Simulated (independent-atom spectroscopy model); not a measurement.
Simulated characterisation of Nb₂Al

Density 6.827 g/cm³ (from a DFT-relaxed cell); formula mass 213 g/mol; mass fractions Nb 87.3 %, Al 12.7 %.

**Electron-excited X-ray lines.** Line intensities are computed for a thin foil, without absorption or detector efficiency. Only a fixed set of main lines is modelled (Kα, Kβ; from Sc Lℓ, Lη, Lα, Lβ1-4,6,15, Lγ1-3; from Gd Mα and Mβ, which are rough), and Siegbahn partners within 80 eV are merged at their weighted mean. Lines under 0.5 % are left out.

Conditions: 120 keV beam, spectrum up to 40 keV.

```tsv
energy (keV)	assignment	relative intensity
1.487	Al Kα1,2	38.1
1.554	Al Kβ1,3	0.50
1.902	Nb Lℓ	3.8
1.996	Nb Lη	1.1
2.166	Nb Lα1,2	100.0
2.257	Nb Lβ1	35.9
2.312	Nb Lβ6	0.64
2.329	Nb Lβ3,4	8.1
2.367	Nb Lβ2,15	2.4
2.462	Nb Lγ1	0.89
2.664	Nb Lγ2,3	1.2
16.521	Nb Kα2	13.7
16.615	Nb Kα1	26.1
18.617	Nb Kβ1,3	6.6
18.952	Nb Kβ2	0.97
```

**X-ray optical constants.** Computed refractive index n = 1 − δ + iβ (Henke tables, independent atoms, no near-edge structure). The attenuation length counts photoabsorption alone, and no critical angle is given where β exceeds 0.3 δ.

| hν (eV) | δ | β | attenuation length (μm) | critical angle (°) |
| --- | --- | --- | --- | --- |
| 91.84 | 3.974e-02 | 1.289e-02 | 0.0833 | – |
| 121 | 2.190e-02 | 1.081e-02 | 0.0755 | – |
| 198 | 7.594e-03 | 4.215e-03 | 0.118 | – |
| 268 | 3.263e-03 | 6.647e-03 | 0.0554 | – |
| 277 | 3.451e-03 | 6.648e-03 | 0.0536 | – |
| 392.4 | 3.860e-03 | 4.240e-03 | 0.0593 | – |
| 524.9 | 3.042e-03 | 2.189e-03 | 0.0859 | – |
| 629 | 2.398e-03 | 1.276e-03 | 0.123 | – |
| 2984.3 | 1.295e-04 | 4.054e-05 | 0.816 | – |
| 6403.8 | 3.105e-05 | 2.542e-06 | 6.06 | 0.452 |

The total electron density is 1.84 per Å³.

**Photoelectron survey.** Peak areas are calculated for a homogeneous solid (computed cross sections, dipole angular factors, TPP-2M paths, tabulated binding energies of the elements, no chemical shifts). The TPP-2M gap parameter is set to 0, which shortens the paths if the solid is an insulator. At this photon energy non-dipole terms are ignored and TPP-2M is extrapolated. Listed are full shells bound by more than 14 eV, with kinetic energy above 150 eV and area above 1 % of the strongest (a doublet is listed only if both partners pass the cuts on binding and kinetic energy, and then whole if its stronger partner passes 1 %); Auger lines and the 2s levels of N, O and F are left out, and shallow levels are bands in real solids.

Conditions: photon energy 5414.7 eV, 54.7° between source and analyser.

Peaks as binding energy (eV) (assignment, relative intensity): 30.8 (Nb 4p3/2, 3.0), 32.6 (Nb 4p1/2, 1.7), 56.4 (Nb 4s, 2.9), 117.8 (Al 2s, 1.2), 202.3 (Nb 3d5/2, 4.7), 205.0 (Nb 3d3/2, 3.3), 360.6 (Nb 3p3/2, 20.9), 376.1 (Nb 3p1/2, 11.5), 466.6 (Nb 3s, 16.0), 1559.0 (Al 1s, 15.6), 2371.0 (Nb 2p3/2, 100.0), 2465.0 (Nb 2p1/2, 53.9), 2698.0 (Nb 2s, 53.0).

**X-ray fluorescence.** Simulated primary fluorescence of a thick homogeneous sample (Sherman equation, xraylib cascade cross sections); no secondary enhancement or detector response. Only a fixed set of main lines is modelled (Kα, Kβ; from Sc Lℓ, Lη, Lα, Lβ1-4,6,15, Lγ1-3; from Gd Mα and Mβ, which are rough), and Siegbahn partners within 80 eV are merged at their weighted mean. Lines under 1 keV or 0.3 % are left out.

Conditions: 12 keV photons, incidence 30°, take-off 60° from the surface.

```
energy (keV)  assignment  relative intensity  depth (μm)
       1.487    Al Kα1,2                 5.2        0.74
       1.902       Nb Lℓ                 2.9        0.99
       1.996       Nb Lη                0.90         1.1
       2.166    Nb Lα1,2               100.0         1.3
       2.257      Nb Lβ1                38.2         1.5
       2.312      Nb Lβ6                0.74         1.5
       2.329    Nb Lβ3,4                20.2         1.6
       2.367   Nb Lβ2,15                 3.0         1.6
       2.462      Nb Lγ1                0.42        0.65
       2.664    Nb Lγ2,3                 1.1        0.59
```

The depth is the 1/e sampling depth of each line in this geometry.
